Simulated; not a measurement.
An acoustic mirror alternates quarter-wave layers of high and low impedance; the larger the ratio, the fewer layers.

bcc W serves as the reference. Each row is paired with the reference. Frequency 6 GHz, 4 pairs, polycrystalline averages.

Computed with a plane-wave PAW program. density: r²SCAN, relaxed cell; longitudinal speed: r²SCAN, elastic tensor, Hill average.

Started from generated or typed cells, with no claim that the phase is known: 4H-ZnO. Runs started from generated or typed cells of the structure named: bcc W. Spin–orbit coupling is left out unless named.

Definitions used: Z = ρ v_l; layer = v_l/4f; ratio = larger Z over smaller Z; isolation ≈ 20 × 4 × log₁₀(ratio), up to a constant set by the substrate.

| crystal | density (g/cm³) | v_l (km/s) | impedance (MRayl) | quarter wave (nm) | impedance ratio | isolation (dB) |
|---|---|---|---|---|---|---|
| ZnSnP2 (chalcopyrite) | 4.52 | 5.40 | ___ | ___ | ___ | ___ |
| CdGeAs2 (chalcopyrite) | 5.50 | 4.32 | 23.76 | 180 | 4.267 | 50 |
| β-Ga2O3 | 5.93 | 6.98 | ___ | ___ | ___ | ___ |
| bcc W, reference | 19.20 | 5.28 | 101.38 | 220 | 1.000 | 0 |
| 4H-ZnO | 5.73 | 5.99 | ___ | ___ | ___ | ___ |

Question: Fill in the missing entries.

Answer: 
- ZnSnP2: Z = 4.52 × 5.40 = 24.41 MRayl; quarter wave: 5.40 km/s/(4 × 6 GHz) = 225 nm; impedance ratio: larger of 24.41/101.38 and its inverse = 4.153; isolation: 20 × 4 × log₁₀(4.153) = 49 dB.
- β-Ga2O3: Z = 5.93 × 6.98 = 41.39 MRayl; quarter wave: 6.98 km/s/(4 × 6 GHz) = 291 nm; impedance ratio: larger of 41.39/101.38 and its inverse = 2.449; isolation: 20 × 4 × log₁₀(2.449) = 31 dB.
- 4H-ZnO: Z = 5.73 × 5.99 = 34.32 MRayl; quarter wave: 5.99 km/s/(4 × 6 GHz) = 250 nm; impedance ratio: larger of 34.32/101.38 and its inverse = 2.954; isolation: 20 × 4 × log₁₀(2.954) = 38 dB.

By impedance ratio (highest first): CdGeAs2 (4.267 ± 0.13) ≈ ZnSnP2 (4.153 ± 0.13), 4H-ZnO (2.954 ± 0.093), β-Ga2O3 (2.449 ± 0.077). The ± follows from allowances picked for this note (density 1 %, longitudinal speed 3 %), carried to first order and added in quadrature, each row's own inputs moving alone; ≈ joins neighbours closer than their two ± added in quadrature.

Sputtered films are textured or amorphous and softer than these crystals; shear waves need a mirror of their own. Where several phases of a formula are at hand, those over 0.1 eV/atom above the lowest were not drawn (by r²SCAN where it compared them, else by the largest value; a layered or molecular lowest phase counts only with a dispersion term); other phases could lie lower still. Rows are a sample by related chemistry or structure, familiar materials first, kept where one row at least reaches a ratio of 2.5. Limits of the draw: impedance over 8 MRayl; for moduli and speeds, an anisotropy index under 2.5, no layered crystals; no unfamiliar magnets, and cubic perovskites only if shown or known to be stable. As a rule kept out of such tables: 4f compounds, open-shell compounds run without a Hubbard term, cells found unstable in the tests at hand, cells close to a higher symmetry, and runs set to a pressure or over 12 % in volume from the crystal's fullest run.
